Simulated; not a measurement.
hypothetical Sc (diamond)

```
CELL_PARAMETERS angstrom
      0.00000     6.25779     6.25779
      3.12890     3.12890     6.25779
      3.12890     3.12890     0.00000
ATOMIC_POSITIONS crystal
  Sc 0.00000 0.25000 0.25000
  Sc 0.50000 0.25000 0.25000
  Sc 0.00000 0.00000 0.00000
  Sc 0.50000 0.00000 0.00000
```

A phonon eigenvector at X = (0.5, 0.5, 0.0) is frozen into this cell: atom i moves by Q times the vector below, so Q is the largest atomic displacement, in Å. The cell is held. It is one choice among 2 degenerate patterns. (q is in reciprocal vectors of the primitive cell; the cell shown is doubled to hold the pattern.)

```json
[
 {"atom": "Sc1", "x": "0.993", "y": "0.122", "z": "0.000"},
 {"atom": "Sc2", "x": "-0.993", "y": "-0.122", "z": "0.000"},
 {"atom": "Sc3", "x": "0.122", "y": "0.993", "z": "0.000"},
 {"atom": "Sc4", "x": "-0.122", "y": "-0.993", "z": "0.000"}
]
```

Computed with PBEsol (plane waves to 420 eV, PAW, scalar-relativistic). k mesh 13×13×13 (Γ-centred), Fermi-Dirac smearing 0.05 eV. The energy includes the smearing's −TS. Stress and pressure are positive under compression. With partly filled bands, energies and forces of such displacements shift with the k mesh and the smearing. Sc is run without spin polarisation. Sc was placed on the diamond prototype; in this space group it isn't among the measured cells at hand, so it is a hypothetical phase, unless it forms under other conditions; the measured ambient cells at hand have space group No. 194. Sc was relaxed with its symmetry unable to fall. ΔE is measured from the undisplaced structure.

```json
[
 {"Q (Å)": "-0.660", "ΔE (meV/cell)": "-3174", "−dE/dQ from forces (eV/Å)": "-7.093", "P (GPa)": "-2.8"},
 {"Q (Å)": "-0.550", "ΔE (meV/cell)": "-2383", "−dE/dQ from forces (eV/Å)": "-7.177", "P (GPa)": "-1.9"},
 {"Q (Å)": "-0.440", "ΔE (meV/cell)": "-1617", "−dE/dQ from forces (eV/Å)": "-6.656", "P (GPa)": "-1.1"},
 {"Q (Å)": "-0.330", "ΔE (meV/cell)": "-942", "−dE/dQ from forces (eV/Å)": "-5.517", "P (GPa)": "-0.6"},
 {"Q (Å)": "-0.220", "ΔE (meV/cell)": "-423", "−dE/dQ from forces (eV/Å)": "-3.836", "P (GPa)": "-0.2"},
 {"Q (Å)": "-0.110", "ΔE (meV/cell)": "-106", "−dE/dQ from forces (eV/Å)": "-1.927", "P (GPa)": "-0.1"},
 {"Q (Å)": "0.000", "ΔE (meV/cell)": "0", "−dE/dQ from forces (eV/Å)": "0.000", "P (GPa)": "0.0"},
 {"Q (Å)": "0.110", "ΔE (meV/cell)": "-106", "−dE/dQ from forces (eV/Å)": "1.927", "P (GPa)": "-0.1"},
 {"Q (Å)": "0.220", "ΔE (meV/cell)": "-423", "−dE/dQ from forces (eV/Å)": "3.836", "P (GPa)": "-0.2"},
 {"Q (Å)": "0.330", "ΔE (meV/cell)": "-942", "−dE/dQ from forces (eV/Å)": "5.517", "P (GPa)": "-0.6"},
 {"Q (Å)": "0.440", "ΔE (meV/cell)": "-1617", "−dE/dQ from forces (eV/Å)": "6.656", "P (GPa)": "-1.1"},
 {"Q (Å)": "0.550", "ΔE (meV/cell)": "-2383", "−dE/dQ from forces (eV/Å)": "7.177", "P (GPa)": "-1.9"},
 {"Q (Å)": "0.660", "ΔE (meV/cell)": "-3174", "−dE/dQ from forces (eV/Å)": "7.093", "P (GPa)": "-2.8"}
]
```

Key numbers:

| Item | Result |
|---|---|
| Energy at Q = 0.660 Å | -3174 meV/cell |
| Space group of the distorted cell | P2_12_12_1 (No. 19), lowered from Fd-3m |
| Symmetry of the curve | even: the same for both signs |
| Harmonic wavenumber from the curvature (finite differences) | 163i cm⁻¹ |
| Wavenumber by perturbation theory (DFPT, on another k mesh) | 163i cm⁻¹ |

(A displaced cell: forces are minus the slopes of the energy, force constants its curvatures, and phonons follow from these.)
